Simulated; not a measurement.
GaNi$_{3}$C:
```
CELL_PARAMETERS angstrom
      3.73345     0.00000     0.00000
      0.00000     3.73345     0.00000
      0.00000     0.00000     3.73345
ATOMIC_POSITIONS crystal
  Ga 0.00000 0.00000 0.00000
  C  0.50000 0.50000 0.50000
  Ni 0.00000 0.50000 0.50000
  Ni 0.50000 0.50000 0.00000
  Ni 0.50000 0.00000 0.50000
```

Relaxed with PBEsol. Special points in fractions of this cell's reciprocal vectors: Γ (0.000, 0.000, 0.000); X (0.000, 0.500, 0.000); M (0.500, 0.500, 0.000); R (0.500, 0.500, 0.500).

List the band energies nearest the Fermi level at these points for DFT-PBEsol with PAW potentials.

In eV from the Fermi level; about four levels below and three above (degenerate sets whole), none deeper than 8.9 eV; points with the same levels are listed once.

```tsv
k	below	above
Γ	-0.95 -0.95 -0.95 -0.70	1.83 2.98 2.98 2.98
X	-1.30 -0.95 -0.01 -0.01	1.80 2.81 3.75 3.75
M	-1.35 -1.06 -0.43 -0.43	1.19 4.70 4.70
R	-1.37 -1.37 -0.91 -0.91 -0.91	0.84 1.18 1.18 1.18
```

Space group Pm-3m (anti-perovskite). The cell is a constructed one: a structure type filled with these elements; the Crystallography Open Database copy checked does not list it. Its standing as an ambient phase is unchecked. The cell was relaxed with PBEsol under the symmetry of its start; whether a distortion lowers the energy is not shown. The workflow began spin-polarised and lost its moments. Spin–orbit coupling is left out wherever it is not named.

Potentials: the earlier of the program's two PAW sets. The files were generated under PBE; for other functionals the program regenerates the frozen cores, and for LDA and PBEsol the local potential too.
